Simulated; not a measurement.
## AcPb3 in the TiAl3-type structure

Level of theory: DFT, PBEsol, scalar-relativistic, no spin polarisation; plane waves to 600 eV with PAW datasets, 10×10×10 k-mesh, Gaussian smearing of 0.05 eV. The datasets are the program's generated set soft_2.

Space group I4/mmm (No. 139). a = 4.925 Å, b = 4.925 Å, c = 10.277 Å, α = 90.00°, β = 90.00°, γ = 90.00°
| atom | site | symmetry | x | y | z |
| --- | --- | --- | --- | --- | --- |
| Ac | 2a | 4/mmm | 0.0000 | 0.0000 | 0.0000 |
| Pb | 2b | 4/mmm | 0.5000 | 0.5000 | 0.0000 |
| Pb | 4d | -4m2 | 0.0000 | 0.5000 | 0.2500 |

The cell came from substitution into a structure type; no database entry of this phase was matched, which doesn't show that none exists.

Task: Which orbitals carry the states at the Fermi level, and how many states are there?

Result: Within 0.1 eV of it: Pb 6p 56 %, Ac 6d 29 % (shares among the projected shells; no valence p shell of Ac is among them). The density of states at the Fermi level is about 2.5 states/eV per cell, averaged over 0.3 eV.

Density of states (tetrahedra, averaged over 0.5 eV; states/eV per cell of 4 atoms; energy in eV from the Fermi level):

```
E (eV)  DOS
 -7.60  2.7
 -7.10  1.1
 -6.60  0.1
 -6.10  0.0
 -5.60  0.0
 -5.10  0.0
 -4.60  0.0
 -4.10  0.1
 -3.60  1.1
 -3.10  2.3
 -2.60  2.0
 -2.10  3.4
 -1.60  2.8
 -1.10  2.7
 -0.60  2.0
 -0.10  2.4
  0.40  3.2
  0.90  2.3
  1.40  2.8
  1.90  2.5
  2.40  3.5
  2.90  3.7
  3.40  3.5
  3.90  4.8
  4.40  7.3
  4.90  9.5
  5.40  8.9
  5.90  5.3
```

The calculation's cell holds 63 valence electrons, an odd number. Without magnetic order each band takes two, so one stays part-filled and the crystal must be a metal.

Spin–orbit coupling, which matters for such heavy elements, is left out.

The PBEsol single point behind this (4 atoms in its input) took 68 s of wall time on 4 threads (processor not recorded). The program was a development build.
